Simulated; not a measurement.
Starting cell, VO2 (rutile):

```xyz
6
Lattice="4.5836 0.0000 0.0000 0.0000 4.5836 0.0000 0.0000 0.0000 2.8386" Properties=species:S:1:pos:R:3 pbc="T T T"
V      0.0000     0.0000     0.0000
V      2.2918     2.2918     1.4193
O      1.3752     1.3752     0.0000
O      3.6670     0.9166     1.4193
O      0.9166     3.6670     1.4193
O      3.2084     3.2084     0.0000
```

Scan: atom 2 (V, nearest neighbour O at 1.922 Å; its periodic images, 2.8 Å or more away, move with it) is displaced along Cartesian [110], direction (0.707, 0.707, 0.000) in Cartesian axes, by s. The other atoms stay.

Calculation: PBE (plane waves to 420 eV, PAW, scalar-relativistic). k mesh 8×8×13 (Γ-centred), Fermi-Dirac smearing 0.05 eV. E stands for the smeared free energy. Left out: 2 of 11 points, with atoms too close for the PAW data. With partly filled bands, energies and forces of such displacements shift with the k mesh and the smearing. Relaxed VO2 ends ferromagnetic. This is a high-temperature form of VO2. VO2 is run spin-polarised and with no Hubbard U. VO2 was relaxed with its symmetry unable to fall. The magnetic order is the one the run started from; other orders were not tried. ΔE is measured from the undisplaced structure. The last digit holds for this mesh only.

```tsv
s (Å)	ΔE (meV/cell)
-0.464	2431.2
-0.348	1391.6
-0.232	643.7
-0.116	withheld
0.000	0.0
0.116	withheld
0.232	643.7
0.348	1391.6
0.464	2431.2
```

Question: Fit an even polynomial form (powers 2, 4, 6) to the given rows and predict ΔE at s = 0.116.

Answer: Least squares on the 7 given rows: ΔE = (12530)·s² + (-12220)·s⁴ + (30060)·s⁶, in meV/cell with s in Å; root-mean-square residual 0.01 meV/cell. At 0.116 the fit gives 166.5 meV/cell; the calculation gives 164.6 meV/cell, so the interpolation is off by 1.9 (+1.2 %). The quadratic term alone would give 168.6 meV/cell.

(A displaced cell: forces are minus the slopes of the energy, force constants its curvatures, and phonons follow from these.)
